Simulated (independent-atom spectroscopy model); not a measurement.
**X-ray reflectivity of TaN / Bi₂Se₃ / TiO₂ / SrTiO₃**

Model calculation of the specular X-ray reflectivity by Parratt recursion with Névot-Croce roughness and Henke factors; no beam divergence or background; θ is the grazing angle of incidence, not 2θ. Photon energy 17479.3 eV; layers from the top.

| layer | density (g/cm³) | thickness (nm) | roughness of its top (nm) |
| --- | --- | --- | --- |
| TaN | 12.55 | 13.9 | 0.69 |
| Bi₂Se₃ | 5.83 | 2.33 | 0.45 |
| TiO₂ | 4.09 | 4.06 | 0.24 |
| SrTiO₃ | 5.12 | substrate | 0.26 |

(θ (°), log₁₀ R): (0.070, -0.03), (0.090, -0.03), (0.110, -0.05), (0.130, -0.06), (0.150, -0.08), (0.170, -0.10), (0.190, -0.15), (0.210, -0.26), (0.230, -0.57), (0.250, -1.39), (0.270, -1.46), (0.290, -1.27), (0.310, -1.42), (0.330, -1.83), (0.350, -2.45), (0.370, -2.58), (0.390, -2.28), (0.410, -2.18), (0.430, -2.26), (0.450, -2.53), (0.470, -3.10), (0.490, -3.80), (0.510, -3.17), (0.530, -2.90), (0.550, -2.89), (0.570, -3.08), (0.590, -3.48), (0.610, -4.15), (0.630, -4.44), (0.650, -3.95), (0.670, -3.70), (0.690, -3.61), (0.710, -3.67), (0.730, -3.93), (0.750, -4.53), (0.770, -5.54), (0.790, -4.42), (0.810, -4.07), (0.830, -4.02), (0.850, -4.17), (0.870, -4.54), (0.890, -5.22), (0.910, -5.36), (0.930, -4.90), (0.950, -4.73), (0.970, -4.73), (0.990, -4.86), (1.010, -5.13), (1.030, -5.51), (1.050, -5.66)

The reflectivity stays below one half from 0.23° on. Away from its ends the grid shows 6 minima deeper than 0.02 in log₁₀ R, and log₁₀ R is -5.7 at 1.05°.
